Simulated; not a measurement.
TiPbO3:
```cif
data_O3PbTi
_chemical_formula_sum 'Pb1 Ti1 O3'
_space_group_name_H-M_alt 'P4mm'
_space_group_IT_number 99
_space_group_name_Hall 'P 4 -2'
_cell_length_a 3.83884
_cell_length_b 3.83884
_cell_length_c 4.78169
_cell_angle_alpha 90.000
_cell_angle_beta 90.000
_cell_angle_gamma 90.000
loop_
_atom_site_label
_atom_site_type_symbol
_atom_site_symmetry_multiplicity
_atom_site_Wyckoff_symbol
_atom_site_fract_x
_atom_site_fract_y
_atom_site_fract_z
_atom_site_occupancy
Pb1 Pb 1 a 0.00000 0.00000 0.95738 1
Ti1 Ti 1 b 0.50000 0.50000 0.51633 1
O1 O 1 b 0.50000 0.50000 0.15244 1
O2 O 2 c 0.00000 0.50000 0.62752 1
```

Relaxed with PBE.

Question: Give the optical modes at the zone centre with their infrared and Raman activity from DFPT, DFT-PBE with PAW potentials.

Answer: Transverse frequencies, without the LO–TO term; a row sums one degenerate level.

| ω (cm⁻¹) | degeneracy | IR ((D/Å)²/amu) | Raman (Å⁴/amu) | activity | symmetry |
|---|---|---|---|---|---|
| 94 | 2 | 7.31 | 7.9 | IR+Raman | E |
| 168 | 1 | 5.32 | 130 | IR+Raman | A1 |
| 240 | 2 | 44.57 | 56 | IR+Raman | E |
| 255 | 2 | 40.53 | 310 | IR+Raman | E |
| 263 | 1 | 0.00 | 210 | Raman | B1 |
| 403 | 1 | 11.79 | 16 | IR+Raman | A1 |
| 497 | 2 | 24.06 | 580 | IR+Raman | E |
| 754 | 1 | 28.41 | 1300 | IR+Raman | A1 |

Question: How high does the top mode go among those that the LO–TO term moves?

Answer: 641 cm⁻¹ for q along x, 641 cm⁻¹ for q along y, 860 cm⁻¹ for q along z.

Its axis ratio c/a = 1.25 departs by over 6 % from that of the usual cell of this phase: another minimum, or an error of the functional. The cell was relaxed with PBE under the symmetry of its start; phonons on a q-mesh show no instability. No spin polarisation was allowed. Scalar-relativistic: spin–orbit coupling is off unless named, which matters more the heavier the elements.

Potentials: the later of the program's two PAW sets.
